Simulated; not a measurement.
**ZrSiIr and its competing phases**

All numbers below come from DFT PBE, scalar-relativistic, plane waves, PAW. All cells share a 420 eV cutoff and Γ-centred k meshes spaced at most about 0.3 Å⁻¹ (about 0.25 or finer for metals, 2π included). No spin polarisation.

Energies over the elements count from the elements' standard structures at the same level, with no fitted energy shifts.

Temperature and zero-point effects are left out. Spin–orbit coupling, which can matter for Ir, is left out.

The competitors are the elements and 19 reference phases of this chemical system (from databases or known types, among them Zr2Ir, Zr2Si, Zr3Ir, Zr3Si, Zr3Si2, Zr5Ir3, Zr5Si3, Zr5Si4), relaxed at the same level; some compounds that the Crystallography Open Database lists aren't among them, so the margin is a lower bound.

The candidate was reached from: random cell.

```cif
data_structure
_symmetry_space_group_name_H-M 'P 1'
_symmetry_Int_Tables_number 1
_cell_length_a 4.2851
_cell_length_b 4.2851
_cell_length_c 3.0936
_cell_angle_alpha 90.000
_cell_angle_beta 90.000
_cell_angle_gamma 120.000
_cell_volume 49.19
loop_
_atom_site_label
_atom_site_type_symbol
_atom_site_fract_x
_atom_site_fract_y
_atom_site_fract_z
_atom_site_occupancy
Zr1 Zr 0.66667 0.33333 0.00000 1
Si1 Si 0.33333 0.66667 0.50000 1
Ir1 Ir 0.00000 0.00000 0.50000 1
```

Question: Is it stable, and against what?

Answer: Not the lowest form: another structure of the same formula lies lower. Its formation energy is -0.945 eV/atom. The lowest competing phase at this composition is this:

| phase | space group | source | share of atoms | ΔE_f (eV/atom) |
| --- | --- | --- | --- | --- |
| ZrSiIr | Pnma (No. 62) | Materials Project | 1.0000 | -1.125 |

The candidate lies 180 meV/atom above this phase (179 meV/atom from unrounded values). Its margin to the true hull is at least that. The candidate matches no cell in the subsets of the Crystallography Open Database and the Materials Project at hand. It is metastable at best. Whether it is a true minimum wasn't tested by phonons.
